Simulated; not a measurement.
Q: Each is relaxed and computed with PBEsol (plane waves, PAW). Which is the only metal?
(A) SiGeC2, P-4m2 (Si on 1a, C on 2g, Ge on 1c)
(B) SiC2, P4_2/mmc (Si on 2e, C on 4i)
(C) YSiNO2, P4/mmm (Y on 1b, Si on 1c, N on 1d, O on 2f)
(D) SiGe, R-3m (Si on 6c, Ge on 6c)

A: B, SiC2, P4_2/mmc (Si on 2e, C on 4i). SiC2: metal; SiGeC2: gap 1.38 eV (indirect); YSiNO2: gap 1.51 eV (indirect); SiGe: gap 0.33 eV (indirect). Typed or built starts, not in the databases checked: SiC2, P4_2/mmc (Si on 2e, C on 4i); SiGeC2, P-4m2 (Si on 1a, C on 2g, Ge on 1c); YSiNO2, P4/mmm (Y on 1b, Si on 1c, N on 1d, O on 2f); SiGe, R-3m (Si on 6c, Ge on 6c). Unstable at this level: YSiNO2, P4/mmm (Y on 1b, Si on 1c, N on 1d, O on 2f). All cells were relaxed under the symmetry of their starts (and spin orders); stability against distortions was not tested throughout. Rows with no word on spin ran without spin polarisation. Scalar-relativistic: spin–orbit coupling is off unless named, which matters more the heavier the elements.

Potentials: the earlier of the program's two PAW sets. The files were generated under PBE; for other functionals the program regenerates the frozen cores, and for LDA and PBEsol the local potential too.
